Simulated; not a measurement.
A relaxed cell of GaCo (Pm-3m (No. 221)), relaxed on a k-mesh at least as fine as the one used below. All values below come from PBEsol (plane waves to 420 eV, PAW, scalar-relativistic). Γ-centred k-mesh 6×11×11 on the run's cell (coarser than for final values), Fermi–Dirac smearing 0.05 eV.

```yaml
crystal:
  lattice:
    - [5.67997, 0.00000, 0.00000]
    - [0.00000, 2.83998, 0.00000]
    - [0.00000, 0.00000, 2.83998]
  atoms:
    - { symbol: Ga, position: [0.25000, 0.50000, 0.50000] }
    - { symbol: Ga, position: [0.75000, 0.50000, 0.50000] }
    - { symbol: Co, position: [0.00000, 0.00000, 0.00000] }
    - { symbol: Co, position: [0.50000, 0.00000, 0.00000] }
```

The atoms are displaced by (Å):

```json
[
 {"atom": "Ga1", "ux": "0.097", "uy": "0.018", "uz": "-0.104"},
 {"atom": "Ga2", "ux": "-0.189", "uy": "0.038", "uz": "0.054"},
 {"atom": "Co3", "ux": "-0.049", "uy": "0.006", "uz": "0.033"},
 {"atom": "Co4", "ux": "-0.085", "uy": "-0.119", "uz": "-0.082"}
]
```

### Question
What forces (eV/Å) and pressure result?

### Answer
```json
[
 {"atom": "Ga1", "Fx": "-2.62", "Fy": "-0.89", "Fz": "0.47"},
 {"atom": "Ga2", "Fx": "2.51", "Fy": "-0.90", "Fz": "-0.82"},
 {"atom": "Co3", "Fx": "-0.16", "Fy": "0.12", "Fz": "-0.21"},
 {"atom": "Co4", "Fx": "0.27", "Fy": "1.67", "Fz": "0.56"}
]
```

Pressure +5.6 GPa.

### Question
Estimate the energy cost of the displacement in the harmonic approximation and compare with the calculation.

### Answer
For a harmonic well ΔE = −½ Σ F·u = 0.569 eV a cell, or 142 meV/atom. The calculated energy relative to the undisplaced cell is +0.13 eV/atom, so the harmonic estimate holds well.

No spin polarisation in the result: the starting moments vanished. A magnetic state may lie lower.

The run that gave the undisplaced cell could not lose the symmetry of its start; a randomly shaken copy of 4 atoms returns to this structure.
